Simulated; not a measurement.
Relaxed-ion elastic tensor of In3Ru in space group P4_2/mnm (No. 136; In on 8j, In on 4c, Ru on 4f) in GPa (Voigt order), PBEsol (plane waves, PAW); density 8.39 g/cm³, 22.05 Å³ per atom.

```json
[
 {"": "1", "1": "168", "2": "64.4", "3": "72.1", "4": "0.0", "5": "0.0", "6": "0.0"},
 {"": "2", "1": "64.4", "2": "168", "3": "72.1", "4": "0.0", "5": "0.0", "6": "0.0"},
 {"": "3", "1": "72.1", "2": "72.1", "3": "123", "4": "0.0", "5": "0.0", "6": "0.0"},
 {"": "4", "1": "0.0", "2": "0.0", "3": "0.0", "4": "67.5", "5": "0.0", "6": "0.0"},
 {"": "5", "1": "0.0", "2": "0.0", "3": "0.0", "4": "0.0", "5": "67.5", "6": "0.0"},
 {"": "6", "1": "0.0", "2": "0.0", "3": "0.0", "4": "0.0", "5": "0.0", "6": "62.8"}
]
```

Problem. Is the crystal mechanically stable?

Solution. Yes: the smallest eigenvalue of C is 61.8 GPa.

Problem. Work out the Voigt, Reuss and Hill averages.

Solution. K_V = 97.4, K_R = 95.7, K_H = 96.5; G_V = 56.3, G_R = 51.5, G_H = 53.9 GPa.

Problem. Give Young's modulus, Poisson's ratio, Pugh's ratio and the universal anisotropy index.

Solution. E = 9KG/(3K + G) = 136 GPa; ν = 0.26; K/G = 1.79 (near the Pugh limit of 1.75, no verdict); A_U = 5G_V/G_R + K_V/K_R − 6 = 0.48.

Problem. Estimate the sound speeds and the Debye temperature.

Solution. v_l = √((K + 4G/3)/ρ) = 4480 m/s, v_t = √(G/ρ) = 2530 m/s, mean 2820 m/s; Θ = (h/k)(3n/4πV)^(1/3) v_m = 299 K.

Problem. Solve the Christoffel equation for the three sound speeds along x, y, z.

Solution. Eigenvalues of C_ijkl n_j n_l equal ρv². In km/s, slowest first: x 2.74, 2.84, 4.48; y 2.74, 2.84, 4.48; z 2.84, 2.84, 3.83.

Problem. How much does each axis shrink under pressure?

Solution. Linear compressibilities β_i = Σ_j S_ij (j = 1 to 3): x 2.8, y 2.8, z 4.9 per TPa.

The workflow started from a Materials Project entry (that database holds measured and hypothetical structures alike); the Crystallography Open Database copy checked does not list it. Whether it is the stable phase at ambient conditions was not checked. The cell was relaxed with PBEsol under the symmetry of its start; its stability against distortions is not shown here. No spin polarisation was allowed.

Potentials: the later of the program's two PAW sets.
